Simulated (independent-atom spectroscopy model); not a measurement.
**Ion backscattering of Y₂Pt**

Material: Y₂Pt, density 8.193 g/cm³ (from a DFT-relaxed cell). Simulated ion backscattering from a thin film (Rutherford cross sections with L'Ecuyer screening, mean atomic weights, no energy loss or resonances); ideal resolution, and atoms about as light as the ion give no peak.

Input settings:

```yaml
task: "rbs"
elements: ["Y", "Pt"]
counts: [2, 1]
density: 8.193   # g/cm^3
ion: "Li"
ion_energy: 2.0   # MeV
scattering_angle: 170   # deg
```

Conditions: 2 MeV ⁷Li ions, scattering angle 170°.

| energy (keV) | assignment | relative intensity | kinematic factor | cross section (b/sr) |
| --- | --- | --- | --- | --- |
| 1461 | Y | 50.3 | 0.7306 | 4.40 |
| 1734 | Pt | 100.0 | 0.8669 | 17.5 |

Q: How do the shares of the listed intensity compare with the atomic fractions?

A: Pt: 66.5 % of the intensity, 33.3 % of the atoms; Y: 33.5 % of the intensity, 66.7 % of the atoms. The Rutherford cross section grows roughly as Z².
